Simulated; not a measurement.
A starting guess for BP:

```
CELL_PARAMETERS angstrom
      5.55786     0.00000     0.00000
      0.00000     5.55786     0.00000
      0.00000     0.00000     5.55786
ATOMIC_POSITIONS crystal
  B  0.25000 0.50000 0.00000
  B  0.75000 0.50000 0.00000
  B  0.00000 0.25000 0.50000
  B  0.00000 0.75000 0.50000
  B  0.50000 0.00000 0.25000
  B  0.50000 0.00000 0.75000
  P  0.50000 0.25000 0.00000
  P  0.50000 0.75000 0.00000
  P  0.00000 0.50000 0.25000
  P  0.00000 0.50000 0.75000
  P  0.25000 0.00000 0.50000
  P  0.75000 0.00000 0.50000
```

Q: What pressure does DFT-r²SCAN with PAW potentials find here?

A: 1.3 GPa.

Q: Cell and atoms are relaxed under the start's symmetry. What changes?

A: The volume grows by 1.0 % and the energy changes by -1 meV/atom; space group Pm-3n. Structure at the end of this first relaxation, on a coarse k-mesh:
```
CELL_PARAMETERS angstrom
      5.57582     0.00000     0.00000
      0.00000     5.57582     0.00000
      0.00000     0.00000     5.57582
ATOMIC_POSITIONS crystal
  B  0.25000 0.50000 0.00000
  B  0.75000 0.50000 0.00000
  B  0.00000 0.25000 0.50000
  B  0.00000 0.75000 0.50000
  B  0.50000 0.00000 0.25000
  B  0.50000 0.00000 0.75000
  P  0.50000 0.25000 0.00000
  P  0.50000 0.75000 0.00000
  P  0.00000 0.50000 0.25000
  P  0.00000 0.50000 0.75000
  P  0.25000 0.00000 0.50000
  P  0.75000 0.00000 0.50000
```

The start of the workflow was typed in or built on a structure type; neither database checked (COD, Materials Project) lists it. It is not the phase usual at ambient conditions (space group No. 216). The cell was relaxed with r²SCAN under the symmetry of its start; its stability against distortions is not shown here.

Potentials: the earlier of the program's two PAW sets. The files were generated under PBE; for other functionals the program regenerates the frozen cores, and for LDA and PBEsol the local potential too.
